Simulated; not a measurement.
NbN:
```xyz
2
Lattice="2.9612 0.0000 0.0000 -1.4806 2.5645 0.0000 0.0000 0.0000 2.8823" Properties=species:S:1:pos:R:3 pbc="T T T"
Nb     1.4806     0.8548     1.4412
N      0.0000     1.7097     0.0000
```

This is the PBE-relaxed structure.

Q: All from plane-wave PAW PBE, unless another level is named. Give the electronic character.

A: metallic (no gap).

Q: And the density of states at the Fermi level?

A: 0.10 states/eV per atom (mean over ±0.08 eV).

Q: What about the formation energy from the elements (no fitted shifts)?

A: -1.12 eV/atom.

Space group P-6m2. The workflow started from a Materials Project entry (that database holds measured and hypothetical structures alike); the Crystallography Open Database files this formula in space group No. 187, but the cells were not matched. It is not the phase usual at ambient conditions (space group No. 225). The PBE relaxation kept the symmetry of its start; its stability against distortions is not shown here. The run is not spin-polarised. The references are the lowest solids computed at this level, not always the standard phases (solids in place of the gases). Spin–orbit coupling is left out wherever it is not named.

Potentials: the earlier of the program's two PAW sets.
